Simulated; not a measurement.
With PBEsol in a plane-wave PAW code, Si in the hexagonal phase (P6_3/mmc; Si on 4f) relaxes to a = 3.825 Å, c = 6.324 Å. Si has 4 nearest neighbours from 2.35 Å (tetrahedral).

It is gapped at this level: 0.29 eV (indirect). The valence maximum lies at Γ and the conduction minimum at M (3 equivalent valleys).

An equation-of-state fit gives a bulk modulus of 93.6 GPa. The relaxed-ion elastic constants in GPa are C11 = 185, C12 = 54.1, C13 = 38.8, C33 = 211, C44 = 47.0. The elastic constants imply a Debye temperature near 619 K.

The first step of the workflow began from a Materials Project structure, measured or hypothetical; the Crystallography Open Database copy checked does not list it. It is not the phase usual at ambient conditions (space group No. 227). The PBEsol relaxation kept the symmetry of its start; whether a distortion lowers the energy is not shown.

Potentials: the later of the program's two PAW sets.
